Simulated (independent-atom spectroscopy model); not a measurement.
## Photoelectron survey of Cs₂CoAgF₆

Material: Cs₂CoAgF₆, density 5.071 g/cm³ (from a DFT-relaxed cell). Peak areas are calculated for a homogeneous solid (computed cross sections, dipole angular factors, TPP-2M paths, tabulated binding energies of the elements, no chemical shifts). The TPP-2M gap parameter is set to 0, which shortens the paths if the solid is an insulator. Listed are full shells bound by more than 14 eV, with kinetic energy above 150 eV and area above 1 % of the strongest (a doublet is listed only if both partners pass the cuts on binding and kinetic energy, and then whole if its stronger partner passes 1 %); Auger lines and the 2s levels of N, O and F are left out, and shallow levels are bands in real solids.

Conditions: photon energy 1486.7 eV, 90° between source and analyser.

```
binding energy (eV)  assignment  relative intensity
               22.7       Cs 5s                 1.5
               58.3    Ag 4p3/2                 5.2
               58.9    Co 3p3/2                 4.6
               59.9    Co 3p1/2                 2.4
               63.7    Ag 4p1/2                 2.6
               77.5    Cs 4d5/2                21.8
               79.8    Cs 4d3/2                15.2
               97.0       Ag 4s                 2.5
              101.0       Co 3s                 3.2
              161.3    Cs 4p3/2                18.4
              172.4    Cs 4p1/2                 9.0
              232.3       Cs 4s                 7.8
              368.3    Ag 3d5/2                30.3
              374.0    Ag 3d3/2                20.9
              573.0    Ag 3p3/2                21.7
              603.8    Ag 3p1/2                10.5
              685.4        F 1s                68.5
              719.0       Ag 3s                 7.5
              726.6    Cs 3d5/2               100.0
              740.5    Cs 3d3/2                68.0
              778.1    Co 2p3/2                26.3
              793.2    Co 2p1/2                13.4
              925.1       Co 2s                 9.8
             1003.0    Cs 3p3/2                37.8
             1071.0    Cs 3p1/2                15.8
             1211.0       Cs 3s                 9.5
```

Q: How do the shares of the listed intensity compare with the atomic fractions?

A: Cs: 57.0 % of the intensity, 20.0 % of the atoms; Ag: 19.0 % of the intensity, 10.0 % of the atoms; F: 12.8 % of the intensity, 60.0 % of the atoms; Co: 11.2 % of the intensity, 10.0 % of the atoms. Subshell cross sections and mean free paths differ from peak to peak.
